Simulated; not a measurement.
The relaxed structure here is a generated cell of MoS2: the first start was made by a random draw of sites in a space group, and the end was not matched to a known phase here, so it may be hypothetical. Known forms of MoS2 include space group No. 160, 194.

A relaxed structure of MoS2. Level of theory: r2SCAN (plane waves to 500 eV, PAW, scalar-relativistic).

```
CELL_PARAMETERS angstrom
      5.13744     0.00000     0.00000
      0.00000     5.13744     0.00000
      0.00000     0.00000     5.13744
ATOMIC_POSITIONS crystal
  Mo 0.50000 0.50000 0.50000
  Mo 0.00000 0.00000 0.00000
  S  0.75000 0.25000 0.25000
  S  0.75000 0.75000 0.75000
  S  0.25000 0.75000 0.25000
  S  0.25000 0.25000 0.75000
```

Question: Determine the symmetry and give the standard cell with its independent sites.

Answer: Space group Pn-3m, origin choice 1 (No. 224); a = 5.137 Å, b = 5.137 Å, c = 5.137 Å, α = 90.00°, β = 90.00°, γ = 90.00°

| atom | site | symmetry | x | y | z |
|---|---|---|---|---|---|
| Mo | 2a | -43m | 0.0000 | 0.0000 | 0.0000 |
| S | 4c | .-3m | 0.7500 | 0.7500 | 0.7500 |

This is the AFLOW prototype A2B_cP6_224_b_a (C3, as in Cu2O).

Question: Give the shortest distances between elements (the closest pairs, up to four, under 3.6 Å).

Answer: Mo–S 2.22 Å.

```json
{
 "volume_per_atom": "22.60 Å³",
 "band_gap": "no gap (metallic)",
 "Density of states at the Fermi level": "about 0.59 states/eV/atom (0.05 eV Fermi–Dirac broadening, 9×9×9 k-mesh)"
}
```

The run was made without spin polarisation, so a magnetic state was not tested.

The run could not lose the symmetry of its start, so the end can be a saddle point.
